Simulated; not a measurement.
CaAlSiH:
```yaml
crystal:
  lattice:
    - [4.14328, 0.00000, 0.00000]
    - [-2.07164, 3.58819, 0.00000]
    - [0.00000, 0.00000, 4.69823]
  atoms:
    - { symbol: Ca, position: [0.00000, 0.00000, 0.99992] }
    - { symbol: Al, position: [0.66667, 0.33333, 0.45711] }
    - { symbol: Si, position: [0.33333, 0.66667, 0.56589] }
    - { symbol: H, position: [0.66667, 0.33333, 0.08378] }
```

Relaxed with PBE. Special points in fractions of this cell's reciprocal vectors: Γ (0.000, 0.000, 0.000); M (0.500, 0.000, 0.000); K (0.333, 0.333, 0.000); A (0.000, 0.000, 0.500); L (0.500, 0.000, 0.500); H (0.333, 0.333, 0.500).

Problem. List the band energies nearest the valence-band maximum at these points for the unnamed program at the PBE level (PAW).

Solution. In eV from the valence-band maximum; about four levels below and three above (degenerate sets whole), none deeper than 8.9 eV; points with the same levels are listed once.

| k | below | above |
|---|---|---|
| Γ | -4.55 -1.87 -0.88 -0.88 | 1.55 2.61 2.61 |
| M | -6.71 -3.25 -1.85 -0.86 | 0.38 1.98 2.38 |
| K | -6.82 -4.09 -2.64 -0.76 | 0.80 2.34 3.18 |
| A | -6.50 -0.43 -0.43 0.00 | 1.45 1.45 2.27 2.27 |
| L | -5.99 -4.71 -2.09 -2.03 | 1.08 2.69 3.97 |
| H | -6.21 -4.50 -3.50 -1.84 | 1.43 3.58 4.02 |

Space group P3m1. The first step of the workflow began from a Materials Project structure, measured or hypothetical; the Crystallography Open Database copy checked does not list it. Its standing as an ambient phase is unchecked. Symmetry was held in the PBE relaxation; its stability against distortions is not shown here.

Potentials: the later of the program's two PAW sets.
